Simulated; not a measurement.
Problem. SiMo3 (A15 (Cr3Si type), space group No. 223) is relaxed with the unnamed program at the PBE level (PAW). What lattice parameters of the conventional cell result?

Solution. a = 4.905 Å.

Problem. Is it a metal or does it have a gap at this level?

Solution. No gap at this level.

Space group Pm-3n (A15 (Cr3Si type)). Symmetry was held in the PBE relaxation. No spin polarisation was allowed. Spin–orbit coupling is left out wherever it is not named.

Potentials: the earlier of the program's two PAW sets.
